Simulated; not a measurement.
BN (NiAs type), relaxed with PBEsol (plane waves, PAW): a = b = 2.4832 Å, c = 4.0041 Å, α = β = 90.00°, γ = 120.00°.

```
Property              Result
--------------------  ------
gap (eV)                1.56
B₀ by P(V) fit (GPa)     388
```

### Question
The same phase is relaxed and computed with HSE06 in the same code. What are the cell and these values now?

### Answer
a = 2.471 Å, b = 2.471 Å, c = 3.986 Å, α = 90.00°, β = 90.00°, γ = 120.00°.

* **gap (eV)**: 2.68
* **B₀ by P(V) fit (GPa)**: 416

Not the usual ambient phase: BN, NiAs type. Unstable at this level: BN, NiAs type with PBEsol. All cells were relaxed under the symmetry of their starts (and spin orders); stability against distortions was not tested throughout.

Potentials: the later of the program's two PAW sets.

The program is a plane-wave DFT code.
